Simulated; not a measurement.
CuCl:
```xyz
2
Lattice="0.0000 2.6787 2.6787 2.6787 0.0000 2.6787 2.6787 2.6787 0.0000" Properties=species:S:1:pos:R:3 pbc="T T T"
Cu     0.0000     0.0000     0.0000
Cl     4.0181     4.0181     4.0181
```

Relaxed with r²SCAN.

Q: Give the optical modes at the zone centre with their infrared and Raman activity from DFPT, r²SCAN (plane waves, PAW).

A: Transverse frequencies, without the LO–TO term; a row sums one degenerate level.

| ω (cm⁻¹) | degeneracy | IR ((D/Å)²/amu) | Raman (Å⁴/amu) | activity | symmetry |
|---|---|---|---|---|---|
| 156 | 3 | 3.23 | 50 | IR+Raman | T2 |

Q: How high does the top mode go among those that the LO–TO term moves?

A: 194 cm⁻¹ for q along x.

Space group F-43m (zinc blende). The r²SCAN relaxation kept the symmetry of its start; phonons on a q-mesh show no instability. The run is not spin-polarised.

Potentials: the later of the program's two PAW sets.
